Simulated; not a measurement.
The cell below belongs to a search over invented structures; it isn't taken from experiment.

Input and command of a plane-wave DFT calculation:

```yaml
crystal:
  lattice:
    - [4.90497499, 0.0, 0.0]
    - [0.0, 4.90497499, 0.0]
    - [0.0, 0.0, 4.70428922]
  atoms:
    - { symbol: Sm, position: [0.0, 0.0, 0.5] }
    - { symbol: Sm, position: [0.5, 0.5, 0.0] }
    - { symbol: O, position: [0.5, 0.0, 0.22069423] }
    - { symbol: O, position: [0.5, 0.0, 0.72069423] }
    - { symbol: O, position: [0.0, 0.5, 0.27930577] }
    - { symbol: O, position: [0.0, 0.5, 0.77930577] }
basis:
  ecutwfc: 690
kpoints:
  mp_grid: { grid: [4, 4, 4] }
hamiltonian:
  xc: pbe
  pseudopotentials:
    kind: paw
    paw: { Sm: "pseudopotentials/pbe/nc/lanthanide_3plus/Sm.nc.paw" }
scf:
  occupations: { method: gaussian, width: 0.1 }
  lower_state_search: "off"
output:
  forces: true
  stress: true
  eigenvalues: true
relax:
  adjacent_minimum: "off"
  f_tol: 0.04
  max_steps: 70
  cell: { stress_tol: 0.4 }
```

```bash
dft run input.yaml --threads 1 --pin off --max-ram 2560MiB --backend cpu --events-out ev --progress --plain --runs-dir out
```

Processor: Intel(R) Xeon(R) Processor @ 2.50GHz (Skylake/Cascade Lake), 1 thread, on a host shared with other jobs.

Problem. How long does it run, and how much memory does it take?

Solution. About 2.9 min, peak memory 0.46 GiB. It solves 29 bands at 18 k points (after reduction by symmetry) with about 3501 plane waves (on the last cell), in 41 SCF iterations over 7 ionic steps.

With its 4f electrons in the core of a norm-conserving potential, the lanthanide is trivalent by construction, without f bands, f moments or other valences.
